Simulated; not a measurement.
Computed with DFT PBE, scalar-relativistic, plane waves, PAW, and for the lanthanide a 4f-in-core norm-conserving potential. All cells share a 690 eV cutoff and Γ-centred k meshes spaced at most about 0.3 Å⁻¹ (about 0.25 or finer for metals, 2π included). No spin polarisation.

Each guess is relaxed in cell and atoms at zero pressure, on a coarse mesh first where it starts far from rest and then on a converged one. The steps can't lower the symmetry of the start, but it can rise. Energies are static (0 K, no zero-point motion).

Two unrelaxed guesses for SmO₃:

A.

```xyz
4
Lattice="2.9905 0.0000 0.0000 0.0000 2.9905 0.0000 0.0000 0.0000 7.7967" Properties=species:S:1:pos:R:3 pbc="T T T"
Sm    0.0000    0.0000    0.0000
O     1.4953    1.4953    5.9584
O     0.0000    0.0000    3.8984
O     1.4953    1.4953    1.8383
```

B.

```xyz
4
Lattice="3.7461 0.0000 0.0000 -1.8730 3.2442 0.0000 0.0000 0.0000 4.8455" Properties=species:S:1:pos:R:3 pbc="T T T"
Sm    0.0000    0.0000    0.0000
O     1.8730    0.0000    2.4228
O    -0.9365    1.6221    2.4228
O     0.9365    1.6221    2.4228
```

Question: Do they relax into the same structure? If not, which is lower?

Answer: No. A ends lower, by 230 meV/atom. A: P4/mmm at 17.4 Å³/atom → P4/mmm at 13.8 Å³/atom; B: P6/mmm at 14.7 Å³/atom → P6/mmm at 11.6 Å³/atom. Counting O atoms around Sm (those within 1.25 times the shortest such distance or 1.15 times the sum of covalent radii, 1.27 where that leaves under three; a plus sign parts nearer from farther groups), the end of A has Sm 2+8 and the end of B has Sm 12. The end of A holds O–O pairs (shortest 1.48 Å, as in peroxide); in the end of B the shortest O–O distance is 2.06 Å. End of A. Conventional cell: a = 3.525 Å, c = 4.440 Å. Sm has 2 O at 2.22 Å and 8 O at 2.60 Å; O on a site of symmetry 4mm is surrounded by 1 O at 1.48 Å and 4 Sm at 2.60 Å; O on a site of symmetry 4/mmm is surrounded by 2 Sm at 2.22 Å. End of B. Conventional cell: a = 4.130 Å, c = 3.152 Å. Around Sm lie 12 O at 2.60 Å and 2 Sm at 3.15 Å; around O lie 4 O at 2.06 Å and 4 Sm at 2.60 Å.

Ends held by symmetry can be saddle points. Neither end is the lowest form computed: that has space group P1 (No. 1) and lies 0.44 eV/atom below the better end. In P4/mmm, P6/mmm an odd number of valence electrons (the lanthanide is held trivalent, its 4f shell in the core) allows no gap without spin; another valence of the lanthanide, a larger cell or a magnetic state could open one. Some structure types and database cells were kept out of the candidates from the start, so a known form may be missing.

The lanthanide is trivalent by construction, without f bands, f moments or other valences.
